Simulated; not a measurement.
SiNF in space group Pmn2_1 (No. 31; Si on 2a, N on 2a, F on 2a) at seven volumes, r²SCAN+D4 in a plane-wave PAW code, shape and atoms relaxed at each. One row is withheld.

```tsv
V (Å³/atom)	P (GPa)	gap on the k-mesh (eV)
10.269	?	?
10.608	3.99	6.03
10.946	1.61	5.99
11.285	0.00	5.97
11.623	-1.05	5.95
11.962	-1.60	5.92
12.300	-1.88	5.89
```

Fit the shown pressures and predict the withheld one.

Third-order Birch–Murnaghan: P = (3/2)B₀(x^(7/2) − x^(5/2))[1 + (3/4)(B′ − 4)(x − 1)] with x = (V₀/V)^(2/3). Least squares on the six rows gives V₀ = 11.284 Å³/atom, B₀ = 43.53 GPa, B′ = 13.77. At V = 10.269, x = 1.0649 and P = 7.31 GPa. The run itself gave 7.29 GPa.

Do the same for the gap.

A parabola in y = ln(V/V₀) gives E_g = 5.97 + (-0.9)y + (0)y² eV; at y = -0.0943 that is 6.05 eV. The run gave 6.08 eV.

The start of the workflow was typed in or built on a structure type; neither database checked (COD, Materials Project) lists it. Its standing as an ambient phase is unchecked. The cell was relaxed with r²SCAN+D4 under the symmetry of its start; its stability against distortions is not shown here. The volume moved by -41 % from the start of the relaxation.

Potentials: the earlier of the program's two PAW sets. The files were generated under PBE; for other functionals the program regenerates the frozen cores, and for LDA and PBEsol the local potential too.
